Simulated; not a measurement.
A starting guess for AlRu:

```yaml
crystal:
  lattice:
    - [0.00000, 2.87059, 2.87059]
    - [2.87059, 0.00000, 2.87059]
    - [2.87059, 2.87059, 0.00000]
  atoms:
    - { symbol: Al, position: [0.25000, 0.25000, 0.25000] }
    - { symbol: Al, position: [0.00000, 0.00000, 0.00000] }
    - { symbol: Ru, position: [0.50000, 0.50000, 0.50000] }
    - { symbol: Ru, position: [0.75000, 0.75000, 0.75000] }
```

Q: What pressure does the unnamed program at the PBE level (PAW) find here?

A: 51.4 GPa.

Q: Cell and atoms are relaxed under the start's symmetry. What changes?

A: The volume grows by 19.9 % and the energy changes by -320 meV/atom; space group Fd-3m. Structure at the end of this first relaxation, on a coarse k-mesh:
```yaml
crystal:
  lattice:
    - [0.00000, 3.04931, 3.04931]
    - [3.04931, 0.00000, 3.04931]
    - [3.04931, 3.04931, 0.00000]
  atoms:
    - { symbol: Al, position: [0.25000, 0.25000, 0.25000] }
    - { symbol: Al, position: [0.00000, 0.00000, 0.00000] }
    - { symbol: Ru, position: [0.50000, 0.50000, 0.50000] }
    - { symbol: Ru, position: [0.75000, 0.75000, 0.75000] }
```

A made-up cell: these elements were put on the sites of a structure type; neither database checked (COD, Materials Project) lists it. COD files the formula under space group No. 221, so this cell is another polymorph or a model. Whether it is the stable phase at ambient conditions was not checked. The PBE relaxation kept the symmetry of its start; whether a distortion lowers the energy is not shown. The run is not spin-polarised.

Potentials: the later of the program's two PAW sets.
